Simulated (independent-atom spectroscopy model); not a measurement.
Calculated for a thin film: kinematic factor at the mean atomic weight, Rutherford cross section in the laboratory frame with L'Ecuyer screening, area = atoms × cross section. Energy loss, isotope splitting and nuclear resonances are left out, resolution is ideal, and atoms about as light as the ion give no peak. Conditions: 2 MeV ⁴He ions, scattering angle 170°.

Question: Which composition gives this spectrum?

```
energy (keV)  relative intensity
         147                 1.2
         725                32.4
        1463               100.0
        1525                74.3
```

In this model the signal per atom, relative to the largest, is 0.00523 for the peak at 147, 0.0728 for the peak at 725, 0.673 for the peak at 1463, 1.00 for the peak at 1525.

A. Li₅V₅Ni₂O₁₂
B. Li₅V₂Ni₅O₁₂
C. Li₂VNiO₄
D. Li₃V₂NiO₆

Answer: D. Assignments: 147 Li, 725 O, 1463 V, 1525 Ni. Intensity over signal per atom gives Li 1.2/0.00523 ≈ 220, O 32.4/0.0728 ≈ 450, V 100.0/0.673 ≈ 150, Ni 74.3/1.00 ≈ 74, in the ratio 3 : 6 : 2 : 1.
